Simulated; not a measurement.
Task: Write an input for a single-point calculation of NaAc with LDA (scalar-relativistic), a cutoff of 600 eV (density cutoff 5 times that), a Γ-centred 6×6×4 mesh and Gaussian smearing of 0.05 eV, without spin polarisation. Forces, stress and eigenvalues are wanted. The structure:
```
Ac Na
1.0
     3.9845178578    0.0000000000    0.0000000000
    -1.9922589289    3.4506936867    0.0000000000
     0.0000000000    0.0000000000    6.6872281147
Ac Na
1 1
Direct
  0.3333333333 0.6666666667 0.5000000000
  0.0000000000 0.0000000000 0.0000000000
```

Result: 
```yaml
crystal:
  lattice:
    - [3.9845178578, 0.0, 0.0]
    - [-1.9922589289, 3.4506936867, 0.0]
    - [0.0, 0.0, 6.6872281147]
  atoms:
    - { symbol: Ac, position: [0.3333333333, 0.6666666667, 0.5] }
    - { symbol: Na, position: [0.0, 0.0, 0.0] }
basis:
  ecutwfc: 600
  ecutrho_ratio: 5
kpoints:
  mp_grid: { grid: [6, 6, 4] }
hamiltonian:
  xc: lda
scf:
  occupations: { method: gaussian, width: 0.05 }
output:
  forces: true
  stress: true
  eigenvalues: true
```

Launched as:
```sh
dft run input.yaml --threads 4 --pin off --max-ram 4096MiB --backend cpu --events-out ev --progress --plain --runs-dir out
```

Run as written, it has 30 valence electrons, 3033 plane waves at Γ, 12 symmetry operations and 21 irreducible k-points; it took 8 SCF iterations in all. 

The chain of runs began from a structure of the Materials Project database, expanded in volume; all values here are this work's own. Such entries can be computed or ordered models and not known phases.

Time and hardware: the LDA single point behind this (2 atoms in its input) took 3.2 s of wall time on 4 threads (processor not recorded). The program was a development build.
